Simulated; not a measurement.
Unnamed-code input:

Unnamed-code input:
```yaml
crystal:
  lattice:
    - [2.3789600084, 1.3734932012, 4.3299218927]
    - [-2.3789600084, 1.3734932012, 4.3299218927]
    - [0.0, -2.7469864025, 4.3299218927]
  atoms:
    - { symbol: Al, position: [0.6480837596, 0.6480837596, 0.6480837596] }
    - { symbol: Al, position: [0.3519162404, 0.3519162404, 0.3519162404] }
    - { symbol: Al, position: [0.8519162404, 0.8519162404, 0.8519162404] }
    - { symbol: Al, position: [0.1480837596, 0.1480837596, 0.1480837596] }
    - { symbol: O, position: [0.4436348881, 0.0563651119, 0.75] }
    - { symbol: O, position: [0.5563651119, 0.9436348881, 0.25] }
    - { symbol: O, position: [0.75, 0.4436348881, 0.0563651119] }
    - { symbol: O, position: [0.25, 0.5563651119, 0.9436348881] }
    - { symbol: O, position: [0.0563651119, 0.75, 0.4436348881] }
    - { symbol: O, position: [0.9436348881, 0.25, 0.5563651119] }
kpoints:
  mp_grid: { grid: [7, 7, 7] }
hamiltonian:
  xc: r2scan
  pseudopotentials: { paw: { folder: ./paw }, kind: paw }
scf:
  occupations: { method: gaussian, width: 0.01 }
relax:
  f_tol: 0.01
  max_steps: 60
  cell: { stress_tol: 0.03 }
output: { eigenvalues: true }
```

Output (shortened):

```
Relaxation: its limit of steps is 60 (relax.max_steps)
Pseudopotentials: kind: paw
Pseudopotential: Al, paw, valence charge 3
Pseudopotential: O, paw, valence charge 6
Functional definition: r2SCAN
Crystal: 10 atoms, lattice volume = 84.888 Å³
Basis set: ecut = 500 eV, 2169 PW (Γ), exchange–correlation on 160×160×160 points (64 copies of the dense FFT grid, shifted against one another)
Bands: 34, of which v1, the nominal top of the filled ones, is band 24 counted from 1 (23 counted from 0)
Symmetry: 12 space group operations
Space group: R-3c (ITA 167), of the structure as read, at distance tolerance 4.4e-5 Å
k-points: 44 of 343
PAW frozen core: Al, regenerated for the run's functional
PAW frozen core: O, regenerated for the run's functional
Initial density: superposition of atomic densities (chi_scale 0.1, normalization cell, long waves kept (reshape's long-wave potential 0.00 eV rms))
Initial wavefunctions: pseudopotential atomic-orbital guess
Eigensolver: davidson
Functional: x = r2scan, c = r2scan; τ floored in thin density (d = 2e-4 eV/Å³)
all-band conjugate gradients solve this SCF's bands
SCF 1 converged in 7 iterations: F = -5590.662870 eV  dr2 = 1.17e-8
relax step   1: F+E_penalty+E_count = -5590.66286955 eV  Δ(F+E_penalty+E_count) = +0.000e0 eV  max|allowed force component| = 1.606e-2 eV/Å  Δτ_max = 0.0000 Å  P = +0.030 GPa  Ω = 84.888 Å³  (7 SCF iters, dr2 threshold 1.00e-7 eV, accepted)
density extrapolation: transplant  |δρ|_rms = 7.213e-2 e/Å³  SAD shift = 1.858e-4 e/Å³
Crystal: 10 atoms, lattice volume = 84.895 Å³
Initial density: handed on by an earlier stage of this run
Initial wavefunctions: those handed on with the density
SCF 2 converged in 4 iterations: F = -5590.662882 eV  dr2 = 1.07e-9
relax step   2: F+E_penalty+E_count = -5590.66288202 eV  Δ(F+E_penalty+E_count) = -1.247e-5 eV  max|allowed force component| = 1.231e-2 eV/Å  Δτ_max = 0.0003 Å  P = +0.011 GPa  Ω = 84.895 Å³  energy of the carried Pulay correction = -4.476e-6 eV  (4 SCF …
density extrapolation: transplant  |δρ|_rms = 7.213e-2 e/Å³  SAD shift = 3.639e-4 e/Å³
Crystal: 10 atoms, lattice volume = 84.903 Å³
SCF 3 converged in 4 iterations: F = -5590.662894 eV  dr2 = 2.51e-9
relax step   3: F+E_penalty+E_count = -5590.66289405 eV  Δ(F+E_penalty+E_count) = -1.203e-5 eV  max|allowed force component| = 3.630e-3 eV/Å  Δτ_max = 0.0004 Å  P = -0.015 GPa  Ω = 84.903 Å³  energy of the carried Pulay correction = -9.794e-6 eV  (4 SCF …
density extrapolation: transplant  |δρ|_rms = 7.211e-2 e/Å³  SAD shift = 1.149e-4 e/Å³
Crystal: 10 atoms, lattice volume = 84.895 Å³
SCF 4 converged in 3 iterations: F = -5590.662901 eV  dr2 = 3.69e-9
relax step   4: F+E_penalty+E_count = -5590.66290088 eV  Δ(F+E_penalty+E_count) = -6.830e-6 eV  max|allowed force component| = 2.941e-4 eV/Å  Δτ_max = 0.0002 Å  P = +0.008 GPa  Ω = 84.895 Å³  energy of the carried Pulay correction = -4.855e-6 eV  (3 SCF …
Crystal: 10 atoms, lattice volume = 84.895 Å³
Initial wavefunctions: pseudopotential atomic-orbital guess (no wavefunctions were taken with the density)
SCF 5 converged in 4 iterations: F = -5590.662904 eV  dr2 = 2.65e-12
relax step   5: F+E_penalty+E_count = -5590.66290439 eV  Δ(F+E_penalty+E_count) = -3.517e-6 eV  max|allowed force component| = 3.107e-4 eV/Å  Δτ_max = 0.0000 Å  P = +0.008 GPa  Ω = 84.895 Å³  stress off target by 1.21e-2 GPa  SCF on the basis re-selected at …
SCF converged after 4 iterations
Stability not checked: this state was not tested for a lower state beside it, because too few of the mixer's solves of this state at the end of the SCF gave a …
Free energy (F): -5590.662904 eV
Harris-Foulkes:  -5590.662904 eV  (|F-HF|=5.28e-11)
Internal energy: -5590.662904 eV  (E = F + TS)
E sigma→0 (E₀):  -5590.662904 eV
Fermi energy:    10.885494 eV
--- Per-component energies (eV) ---
  E_band       = 32.799645
  E_kinetic    = 1151.843014
  E_local      = -1969.909155  (includes V_loc(G=0)·N_el)
  E_nonlocal   = 345.029435
  E_hartree    = 754.091199
  E_xc         = -581.153214
  E_vxc        = -760.445063  (∫ρ·V_xc dr)
  E_paw        = -2891.845081  (= ΣΔE_a)
  E_vpaw       = -287.838459  (= ΣTr[D̂ρ^β])
  E_aug_tail   = 0.001626  (compensation charges beyond the density's cutoff)
  E_vtau       = 45.935871  (kinetic-family band-sum trace: ∫τ·v_τ [+ j·A + Jᵃ·Aᵃ] dr)
  E_ewald      = -2398.288649
  E_core_change = -0.432079  (= ΣΔE_core)
  E_smearing   =  0.000000  (= −TS)
  E_closure    =  0.000000  (closes the sum)
  Σ components = -5590.662904   (vs F -5590.662904, Δ=0.00e0)
--- Forces (eV/Å), atoms counted from 1 ---
  atom   1  Al     0.00000000     0.00000000    -0.00008546
  atom   2  Al     0.00000000     0.00000000     0.00008546
  atom   3  Al     0.00000000     0.00000000     0.00008546
  atom   4  Al     0.00000000     0.00000000    -0.00008546
  atom   5  O     -0.00031068     0.00000000     0.00000000
  atom   6  O      0.00031068     0.00000000     0.00000000
  atom   7  O      0.00015534    -0.00026906     0.00000000
  atom   8  O     -0.00015534     0.00026906     0.00000000
  atom   9  O      0.00015534     0.00026906     0.00000000
  atom  10  O     -0.00015534    -0.00026906     0.00000000
  max |Σ_I F_I| component: 1.54e-18 eV/Å
--- Stress (GPa, compression-positive) ---
        0.012143       0.000000       0.000000
        0.000000       0.012143       0.000000
        0.000000       0.000000      -0.000020
  P = ⅓ Tr σ = 0.0081 GPa (0.081 kbar)
  The stress holds the Pulay correction. Without it, at fixed plane waves, as pw.x and ABINIT print it: P = -0.0933 GPa
  The stress includes an estimate of the error left by incomplete SCF convergence (largest component  0.0000 GPa …
--- Band table (eV; the first three rows and the last of 44) ---
  k-point 0: bands = ["-12.8734", "-10.5949", "-10.3191", "-10.3191", "-10.0114", "-10.0114", "0.3702", "1.3814", "1.7077", "1.7077", "2.8243", "2.9392", "2.9392", "3.9753", "4.3831", "5.8540", "5.8540", "5.9778", "5.9778", "6.7932", "6.7932", "7.2661", …
  k-point 1: bands = ["-12.7685", "-10.6377", "-10.3859", "-10.3399", "-10.0603", "-10.0175", "0.4863", "1.1408", "1.5766", "2.2278", "2.3314", "2.8688", "3.6705", "4.4008", "4.5920", "5.4688", "5.8033", "5.8868", "6.0572", "6.5534", "6.6349", "7.0017", …
  k-point 2: bands = ["-12.4665", "-10.9488", "-10.3745", "-10.3694", "-10.1739", "-10.0576", "0.6748", "1.2370", "1.2575", "2.1602", "2.7918", "3.2357", "4.4772", "4.5783", "5.0601", "5.2778", "5.4073", "5.6012", "5.9090", "5.9104", "6.4884", "6.8080", …
  k-point 43: bands = ["-11.8937", "-11.7369", "-10.4386", "-10.3487", "-10.0849", "-10.0474", "1.5420", "1.6489", "2.5022", "2.5212", "2.9246", "3.3207", "3.4703", "3.6584", "4.6584", "4.8696", "4.9606", "5.4306", "5.6285", "5.7890", "6.6935", "6.6997", …
  band table: 34 of 34 bands, residual norms ≤ 1.0e-3 eV
--- Relaxed structure (4 steps of the walk, 4 accepted, 1 SCFs on fresh bases) ---
  F+E_penalty+E_count = -5590.66290439 eV   max|allowed force component| = 3.107e-4 eV/Å   (the final SCF, on the basis selected at the relaxed cell)
to start a new deck from the relaxed geometry:
  cell:  # Å, volume = 84.8954 Å³
    - [2.3788394881016255, 1.3734236187977151, 4.3307520659588095]
    - [-2.3788394881016255, 1.3734236187977151, 4.3307520659588095]
    - [0.0, -2.74684723764544, 4.330752065942949]
  atoms:
    - { symbol: Al, position: [0.6481569629107305, 0.6481569629107305, 0.6481569629107307] }
    - { symbol: Al, position: [0.3518430370892694, 0.3518430370892694, 0.3518430370892694] }
    - { symbol: Al, position: [0.851843037089269, 0.851843037089269, 0.851843037089269] }
    - { symbol: Al, position: [0.1481569629107306, 0.1481569629107306, 0.1481569629107306] }
    - { symbol: O, position: [0.4436761887666991, 0.05632381123330077, 0.7499999999999999] }
    - { symbol: O, position: [0.5563238112333007, 0.9436761887666989, 0.25] }
    - { symbol: O, position: [0.7499999999999998, 0.443676188766699, 0.056323811233300713] }
    - { symbol: O, position: [0.2499999999999999, 0.5563238112333008, 0.9436761887666991] }
    - { symbol: O, position: [0.056323811233300713, 0.75, 0.44367618876669906] }
    - { symbol: O, position: [0.9436761887666991, 0.2499999999999999, 0.5563238112333007] }
```

Cost: roughly 80 core-seconds on shared cores.

The cell was relaxed with r²SCAN under the symmetry of its start.

Potentials: the earlier of the program's two PAW sets. The files were generated under PBE; for other functionals the program regenerates the frozen cores, and for LDA and PBEsol the local potential too.

The unnamed code is a plane-wave DFT program.
